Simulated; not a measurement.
BaMoO$_{3}$ (cubic perovskite, Pm-3m) at seven volumes, DFT-PBE with PAW potentials, scaled uniformly. One row is withheld.

| V (Å³/atom) | P (GPa) |
|---|---|
| 12.178 | 20.72 |
| 12.579 | 12.63 |
| 12.981 | 5.79 |
| 13.382 | 0.01 |
| 13.784 | -4.88 |
| 14.185 | -9.00 |
| 14.587 | ? |

Fit the shown pressures and predict the withheld one.

P = (3/2)B₀(x^(7/2) − x^(5/2))[1 + (3/4)(B′ − 4)(x − 1)] with x = (V₀/V)^(2/3). Least squares on the six rows gives V₀ = 13.383 Å³/atom, B₀ = 177 GPa, B′ = 4.58. At V = 14.587, x = 0.9442 and P = -12.52 GPa. The run itself gave -12.48 GPa.

The first step of the workflow began from a Materials Project structure, measured or hypothetical; the Crystallography Open Database copy checked does not list it. Whether it is the stable phase at ambient conditions was not checked. The cell was relaxed with PBE under the symmetry of its start; of distortions, only those at the zone centre were tested. The run is not spin-polarised. No Hubbard U is applied. Scalar-relativistic: spin–orbit coupling is off unless named, which matters more the heavier the elements.

Potentials: the later of the program's two PAW sets.
